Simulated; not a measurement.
## CrB-type ThB

The computed numbers are results of PBEsol, scalar-relativistic (no spin polarisation) in a plane-wave PAW code at 420 eV, 10×10×10 k-mesh, Gaussian smearing of 0.05 eV; PAW files: the program's generated set soft_2.

```cif
data_structure
_symmetry_space_group_name_H-M 'Cmcm'
_symmetry_Int_Tables_number 63
_cell_length_a 3.6622
_cell_length_b 13.2452
_cell_length_c 3.2331
_cell_angle_alpha 90.000
_cell_angle_beta 90.000
_cell_angle_gamma 90.000
_cell_volume 156.83
loop_
_atom_site_label
_atom_site_type_symbol
_atom_site_symmetry_multiplicity
_atom_site_Wyckoff_symbol
_atom_site_fract_x
_atom_site_fract_y
_atom_site_fract_z
_atom_site_occupancy
Th1 Th 4 c 0.00000 0.12385 0.75000 1
B1 B 4 c 0.00000 0.47366 0.75000 1
```

The structure was built from a prototype; whether the compound forms in it isn't claimed.

Which orbitals carry the states at the Fermi level, and how many states are there?

Within 0.1 eV of it: Th 6d 53 %, Th 5f 21 %, B 2p 14 % (shares among the projected shells). The density of states at the Fermi level is about 3.5 states/eV per cell, averaged over 0.3 eV.

Density of states (tetrahedra, averaged over 0.4 eV; states/eV per cell of 4 atoms; energy in eV from the Fermi level; projections on Löwdin-orthogonalised atomic orbitals, summed over sites):

```tsv
E	total	Th 6d	B 2p	Th 5f	Th 7s	B 2s
-6.45	0.45	0.11	0.19	0.02	0.01	0.11
-6.05	0.41	0.09	0.18	0.02	0.00	0.09
-5.65	0.39	0.09	0.18	0.02	0.00	0.08
-5.25	0.44	0.09	0.21	0.02	0.02	0.07
-4.85	0.65	0.13	0.31	0.03	0.07	0.07
-4.45	0.70	0.14	0.33	0.03	0.08	0.07
-4.05	0.99	0.21	0.43	0.04	0.14	0.08
-3.65	1.28	0.27	0.60	0.05	0.17	0.07
-3.25	2.75	0.88	1.32	0.10	0.21	0.06
-2.85	3.67	1.24	1.79	0.17	0.19	0.06
-2.45	2.96	1.21	1.30	0.15	0.08	0.06
-2.05	1.70	0.91	0.56	0.12	0.05	0.02
-1.65	2.12	1.22	0.55	0.17	0.09	0.03
-1.25	2.81	1.68	0.56	0.26	0.17	0.03
-0.85	2.79	1.60	0.47	0.34	0.21	0.04
-0.45	2.76	1.41	0.43	0.47	0.25	0.07
-0.05	3.42	1.78	0.47	0.70	0.23	0.07
0.35	2.69	1.28	0.31	0.80	0.15	0.04
0.75	4.02	1.49	0.36	1.86	0.11	0.06
1.15	5.20	1.44	0.36	3.07	0.10	0.06
```

These numbers lack spin–orbit coupling.

Timing: a run of the PBEsol single point behind this (4 atoms in its input) needed 12 s of wall time on 4 threads (processor not recorded). The program was a development build.
